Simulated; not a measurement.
Q: Au2S in space group Pn-3m (No. 224; S on 2a, Au on 4c) is relaxed with the unnamed program at the r²SCAN level (PAW). What lattice parameters of the conventional cell result?

A: a = 5.278 Å.

Q: Is it a metal or does it have a gap at this level?

A: A gap of 2.43 eV, direct.

The first step of the workflow began from a Materials Project structure, measured or hypothetical; the Crystallography Open Database files this formula in space group No. 224, but the cells were not matched. Its standing as an ambient phase is unchecked. The r²SCAN relaxation kept the symmetry of its start; its stability against distortions is not shown here. Spin–orbit coupling is left out wherever it is not named.

Potentials: the later of the program's two PAW sets.
